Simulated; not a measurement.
GaNiC4N4 and its competing phases

These are results of DFT PBE, scalar-relativistic, plane waves, PAW, not measurements. Settings: cutoff 420 eV, Γ-centred meshes spaced at most about 0.3 Å⁻¹, and about 0.25 Å⁻¹ or finer for metals (2π included), Gaussian smearing. Spin is collinear in cells that carry moments; the others ran without spin or lost their moments.

Formation energies are uncorrected and refer to the elements' standard structures at the same level (N₂ as a molecule).

All energies are static (0 K, no zero-point motion). Weakly bound directions are ill-defined at this level, which has no dispersion term (GaNiC4N4 P4/mmm). In such compounds of Ni a zero gap at this level may well be an artefact, since no Hubbard U is applied. The reference form of C is held partly by dispersion forces, which this level lacks. The magnetic state reached may not be the lowest.

The competitors are the elements and 14 reference phases of this chemical system (from databases or known types, among them C2N3, C3N4, CN, Ga3Ni2, Ga3Ni5, Ga5Ni, Ga9Ni13, GaN), relaxed at the same level; some compounds that the Crystallography Open Database lists (Ga4Ni3) aren't among them, so the margin is a lower bound.

The candidate was reached from: stacked square cyanide-bridged sheets.

```
CELL_PARAMETERS angstrom
7.12806 0.00000 0.00000
0.00000 7.12806 0.00000
0.00000 0.00000 3.41287
ATOMIC_POSITIONS crystal
Ga 0.00000 0.00000 0.00000
Ni 0.50000 0.50000 0.00000
C 0.20253 0.79747 0.00000
C 0.79747 0.20253 0.00000
C 0.20253 0.20253 0.00000
C 0.79747 0.79747 0.00000
N 0.31816 0.68184 0.00000
N 0.68184 0.31816 0.00000
N 0.31816 0.31816 0.00000
N 0.68184 0.68184 0.00000
```

The lowest competing mixture at this composition:

| phase | space group | source | share of atoms | ΔE_f (eV/atom) |
| --- | --- | --- | --- | --- |
| C | - | element | 0.4000 | -0.0002 |
| N₂ gas | - | element | 0.3333 | 0.000 |
| GaN | P6_3mc (No. 186) | Materials Project | 0.1333 | -0.443 |
| GaNi3 | Pm-3m (No. 221) | Materials Project | 0.1333 | -0.284 |

The lowest database cell of C (-0.0002) lies slightly below the reference, hence the non-zero entry.

**Question.** What are the hull's energy here, the candidate's formation energy and its margin?

**Answer.** The hull lies at -0.097 eV/atom, the weighted sum of the last column. The candidate has 0.523 eV/atom, which is at least 0.62 eV/atom above it. The candidate matches no cell in the subsets of the Crystallography Open Database and the Materials Project at hand. Such a cell could exist only far from equilibrium.
